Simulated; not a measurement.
A plane-wave DFT run (scalar-relativistic PAW potentials unless the input names others): input and command.

```yaml
crystal:
  lattice:
    - [4.3736228245, 0.0, 0.0]
    - [-2.1868114122, 5.4945979817, 0.0]
    - [0.0, 0.0, 25.0307777875]
  atoms:
    - { symbol: Au, position: [0.269241558, 0.5352438865, 0.3128482539] }
    - { symbol: Si, position: [0.6721267163, 0.3412720432, 0.3151014079] }
    - { symbol: Si, position: [0.484124643, 0.9645402318, 0.3584481887] }
    - { symbol: Au, position: [0.8748116771, 0.7461344988, 0.374807838] }
    - { symbol: Ca, position: [0.1564895421, 0.3119394056, 0.4228304946] }
    - { symbol: Au, position: [0.4481475638, 0.8958506052, 0.4607553194] }
    - { symbol: Si, position: [0.8337191747, 0.6665141301, 0.4792341254] }
    - { symbol: Si, position: [0.6414611494, 0.283853405, 0.5207647724] }
    - { symbol: Au, position: [0.0270363294, 0.054524096, 0.5392415464] }
    - { symbol: Ca, position: [0.3187079573, 0.6384517133, 0.5771725783] }
    - { symbol: Au, position: [0.6003872091, 0.2042682044, 0.6251923906] }
    - { symbol: Si, position: [0.99107532, 0.9858623671, 0.6415505984] }
    - { symbol: Si, position: [0.8030779921, 0.609128891, 0.6848975819] }
    - { symbol: Au, position: [0.2059597845, 0.415149756, 0.6871549039] }
basis:
  ecutwfc: 420
kpoints:
  mp_grid: { grid: [9, 7, 1] }
hamiltonian:
  xc: pbe
scf:
  occupations: { method: gaussian, width: 0.1 }
  max_iter: 60
output:
  forces: true
  eigenvalues: true
efield:
  axis: 3
  dipole_correction: true
  ramp_width: 0.04
magnetization:
  spin_polarized: "yes please"
```

```bash
dft run input.yaml --threads 1 --pin off --max-ram 3072MiB --backend cpu --events-out ev --progress --plain --runs-dir out
```

Question: Will this input run?

Answer: The program refuses it, because of a value of the wrong type (magnetization.spin_polarized: not typed → "yes please"). Without that key it is accepted.

Abridged log:
```
Error: YAML parse error: error: line 38 column 19: invalid boolean (strict mode expects true/false)
  --> <input>:38:19
   |
36 |   ramp_width: 0.04
37 | magnetization:
38 |   spin_polarized: "yes please"
   |                   ^ invalid boolean (strict mode expects true/false)
```